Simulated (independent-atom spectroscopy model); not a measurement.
X-ray reflectivity of PbS / In₂O₃ / Si

Model calculation of the specular X-ray reflectivity by Parratt recursion with Névot-Croce roughness and Henke factors; no beam divergence or background; θ is the grazing angle of incidence, not 2θ. Photon energy 17479.3 eV; layers from the top.

```tsv
layer	density (g/cm³)	thickness (nm)	roughness of its top (nm)
PbS	7.48	21.5	0.45
In₂O₃	7.18	7.96	0.26
Si	2.33	substrate	0.11
```

```csv
θ (°),log₁₀ R
0.07,-0.04
0.09,-0.06
0.11,-0.09
0.13,-0.12
0.15,-0.21
0.17,-0.63
0.19,-0.81
0.21,-1.74
0.23,-1.28
0.25,-1.65
0.27,-2.29
0.29,-1.77
0.31,-2.30
0.33,-2.54
0.35,-2.19
0.37,-2.80
0.39,-2.86
0.41,-2.44
0.43,-2.92
0.45,-3.56
0.47,-2.73
0.49,-2.94
0.51,-4.40
0.53,-3.17
0.55,-3.14
0.57,-4.15
0.59,-3.56
0.61,-3.31
0.63,-4.03
0.65,-4.05
0.67,-3.44
0.69,-3.74
0.71,-5.79
0.73,-3.77
0.75,-3.74
0.77,-4.79
0.79,-4.33
0.81,-3.94
0.83,-4.51
0.85,-4.94
```

The reflectivity stays below one half from 0.17° on. Away from its ends the grid shows 10 minima deeper than 0.02 in log₁₀ R, and log₁₀ R is -4.9 at 0.85°. Above the critical angle this step would barely resolve the fastest fringes.
